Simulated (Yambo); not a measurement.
Yambo run on a free-standing CdCl2 monolayer (symmetry P-3m1, slab cell 15.9 Å high). The wavefunctions are PBEsol (pw.x of Quantum ESPRESSO, ONCV potentials, scalar-relativistic) ones on a 6×6×1 mesh (17 occupied bands); a = b = 3.8156 Å, c = 15.9000 Å, α = β = 90.00°, γ = 120.00°.

Yambo input:

```
rim_cut
HF_and_locXC
RandQpts= 1000000
RandGvec= 2 Ry
CUTGeo= "slab z"
EXXRLvcs= 102 Ry
VXCRLvcs= 408 Ry
% QPkrange
 1 | 1 | 17 | 18 |
 4 | 4 | 17 | 18 |
 7 | 7 | 17 | 18 |
%
```

k points by index: 1 = Γ, 4 = M, 7 = K.

The o-*.hf file then holds:

```
#    K-point    Band    Eo [eV]    Ehf [eV]    Vxc [eV]    Vnlxc [eV]
#
    1    17    0.000000    -4.386058    -16.22393    -20.60999
    1    18    4.001032    8.186609    -11.70028    -7.514707
    4    17    -0.069472    -4.490920    -15.98168    -20.40312
    4    18    4.837658    9.583808    -12.78232    -8.036171
    7    17    -0.310365    -4.892059    -15.33974    -19.92143
    7    18    5.434367    10.44742    -13.77470    -8.761642
```
Exchange alone, without screening.

Spin-orbit coupling is not included.

Geometry relaxed with PBEsol.

This is a model layer cut from the bulk structure; whether it is stable on its own was not checked.
